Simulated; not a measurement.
P$_{2}$Si:
```
P2Si
1.0
    4.82768     0.00000     0.00000
    0.00000     4.82768     0.00000
    0.00000     0.00000    32.00000
Si P
2 4
Direct
  0.00000   0.00000   0.50000
  0.50000   0.50000   0.50000
  0.16280   0.66280   0.54228
  0.83720   0.33720   0.54228
  0.66280   0.83720   0.45772
  0.33720   0.16280   0.45772
```
The layer is periodic in x and y and isolated along z.

In-plane strain on the r²SCAN+D4-relaxed layer, atoms relaxed; DFT-r²SCAN+D4 with PAW potentials. Strained cells keep their symmetry and size, so buckling under compression is not allowed; words on stability below refer to the unstrained layer.

```
strain x / y (%)  ΔE (meV/atom)  tension xx (N/m)  tension yy (N/m)  thickness (Å)
----------------  -------------  ----------------  ----------------  -------------
-4 / -4                    29.8             -3.29             -3.29           2.85
-2 / -2                     7.3             -1.56             -1.56           2.78
-1 / 0                        ?                 ?                 ?              ?
0 / 0                       0.0              0.00              0.00           2.71
1 / 0                       0.8              0.64              0.08           2.69
2 / 2                         ?                 ?                 ?              ?
4 / 4                      27.1              2.63              2.63           2.56
```

### Question
Fill in the missing entries.

### Answer

- -1 / 0, ΔE (meV/atom): 0.8
- -1 / 0, tension xx (N/m): -0.63
- -1 / 0, tension yy (N/m): -0.09
- -1 / 0, thickness (Å): 2.72
- 2 / 2, ΔE (meV/atom): 6.9
- 2 / 2, tension xx (N/m): 1.38
- 2 / 2, tension yy (N/m): 1.38
- 2 / 2, thickness (Å): 2.63

Space group P-42_1m (buckled pentagonal (penta-graphene)-type). The layer was typed in or built on a layer type; whether it exists free-standing was not checked. The cell was relaxed with r²SCAN+D4 under the symmetry of its start; whether a distortion lowers the energy is not shown.

Potentials: the later of the program's two PAW sets.
